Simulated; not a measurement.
Li$_{2}$CeP$_{2}$:
```yaml
crystal:
  lattice:
    - [4.15187, 0.00000, 0.00000]
    - [-2.07594, 3.59563, 0.00000]
    - [0.00000, 0.00000, 6.65645]
  atoms:
    - { symbol: Li, position: [0.66667, 0.33333, 0.37877] }
    - { symbol: Li, position: [0.33333, 0.66667, 0.62123] }
    - { symbol: Ce, position: [0.00000, 0.00000, 0.00000] }
    - { symbol: P, position: [0.66667, 0.33333, 0.76872] }
    - { symbol: P, position: [0.33333, 0.66667, 0.23128] }
```

Relaxed with r²SCAN. Special points in fractions of this cell's reciprocal vectors: Γ (0.000, 0.000, 0.000); M (0.500, 0.000, 0.000); K (0.333, 0.333, 0.000); A (0.000, 0.000, 0.500); L (0.500, 0.000, 0.500); H (0.333, 0.333, 0.500).

Problem. List the band energies nearest the valence-band maximum at these points for r²SCAN with spin–orbit coupling in a plane-wave PAW code.

Solution. In eV from the valence-band maximum; about four levels below and three above (degenerate sets whole), none deeper than 8.9 eV; points with the same levels are listed once.

```json
[
 {"k": "Γ", "below": "-0.03 -0.03 0.00 0.00", "above": "0.87 0.87 1.17 1.17"},
 {"k": "M", "below": "-0.90 -0.90 -0.54 -0.54", "above": "0.92 0.92 0.93 0.93"},
 {"k": "K", "below": "-1.01 -1.01 -0.22 -0.22", "above": "0.94 0.94 0.95 0.95"},
 {"k": "A", "below": "-0.17 -0.17 -0.16 -0.16", "above": "0.85 0.85 1.15 1.15"},
 {"k": "L", "below": "-0.23 -0.23 -0.15 -0.15", "above": "0.90 0.90 0.93 0.93"},
 {"k": "H", "below": "-0.93 -0.93 -0.92 -0.92", "above": "0.91 0.91 0.94 0.94"}
]
```

Space group P-3m1. The first step of the workflow began from a Materials Project structure, measured or hypothetical; the Crystallography Open Database copy checked does not list it. Whether it is the stable phase at ambient conditions was not checked. Symmetry was held in the r²SCAN relaxation; of distortions, only those at the zone centre were tested. The run is not spin-polarised. The 4f shell is in the valence. No Hubbard U is applied.

Potentials: the later of the program's two PAW sets.
